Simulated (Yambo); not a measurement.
Yambo run on HgO (space group Pnma, No. 62). The wavefunctions are norm-conserving PBEsol (Quantum ESPRESSO, 84 Ry, without SOC) ones on a 2×2×4 mesh (52 occupied bands); a = 6.671 Å, b = 5.611 Å, c = 3.623 Å, α = 90.00°, β = 90.00°, γ = 90.00°.

Yambo input:

```
rim_cut
gw0
dyson
el_el_corr
HF_and_locXC
ppa
em1d
RandQpts= 1000000
RandGvec= 1 Ry
EXXRLvcs= 84 Ry
VXCRLvcs= 336 Ry
Chimod= "HARTREE"
% BndsRnXp
 17 | 221 |
%
NGsBlkXp= 7 Ry
% LongDrXp
 1.0 | 1.0 | 1.0 |
%
PPAPntXp= 27.2114 eV
% GbndRnge
 1 | 102 |
%
GTermKind= "BG"
DysSolver= "n"
ExtendOut
% QPkrange
 1 | 1 | 53 | 53 |
 4 | 4 | 52 | 53 |
 5 | 5 | 52 | 52 |
%
```

k points by index: 1 = Γ, 4 = (0, -0.5, 0), 5 = (0, -0.5, 0.25).

Table of the .qp output:

```
#    K-point    Band    Eo [eV]    E [eV]    E-Eo [eV]    Vxc [eV]    Vnlxc [eV]    Sc|Eo [eV]    Sc|E [eV]    dSc/dw|Eo [eV]    Re(Z)    Im(Z)
#
    1    53    1.222305    1.937965    0.715660    -20.84247    -18.87799    -1.073258    -1.248815    -6.674873    0.803020    -0.001177
    4    52    -0.065499    -0.406123    -0.340625    -20.92127    -26.19655    4.837868    4.934647    -7.728201    0.778810    -0.001415
    4    53    1.740749    2.551196    0.810446    -18.74515    -15.73262    -2.009262    -2.202083    -6.473700    0.807815    -0.001181
    5    52    0.000000    -0.316528    -0.316528    -21.03934    -26.16519    4.719898    4.809319    -7.684055    0.779795    -0.001399
```
(The two width columns are left out.) Convergence of these settings isn't established.

Geometry relaxed with PBE+D3(BJ).
